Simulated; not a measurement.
**Two-dimensional ZrGe₂P₄, first-principles data**

ZrGe2P4:
```xyz
7
Lattice="3.7123 0.0000 0.0000 -1.8562 3.2150 0.0000 0.0000 0.0000 46.0000" Properties=species:S:1:pos:R:3 pbc="T T F"
P      0.0000     2.1433    18.1460
Ge     1.8562     1.0717    19.1745
P      1.8562     1.0717    21.4874
Zr     0.0000     0.0000    23.0000
P      0.0000     2.1433    24.5126
Ge     0.0000     2.1433    26.8255
P      1.8562     1.0717    27.8540
```
Free-standing layer in the xy plane with vacuum along z and no interaction between images.

Method: PBE in a plane-wave PAW code. Lattice and atoms are relaxed at this level; other levels are named.

Structure:

```yaml
In-plane lattice: a = 3.712 Å
distance_between_the_outermost_nuclei: 9.71 Å
```

Electronic structure:

```yaml
electronic_character: metallic
work_function: 5.01 eV
Gap with spin–orbit coupling: none
```

Phonons:

```yaml
highest_zone_centre_frequency: 12.69 THz
Dynamical stability at Γ: no clearly imaginary mode
```

Space group P-3m1 (MA2Z4 (octahedral core, outer Z over the far inner Z)-type). The layer was typed in or built on a layer type; whether it exists free-standing was not checked. The PBE relaxation kept the symmetry of its start. No spin polarisation was allowed. As this level gives no gap, phonon frequencies hold no LO–TO term and depend on the k-mesh and smearing (Fermi–Dirac, 0.1 eV here). Scalar-relativistic: spin–orbit coupling is off unless named, which matters more the heavier the elements.

Potentials: the later of the program's two PAW sets.
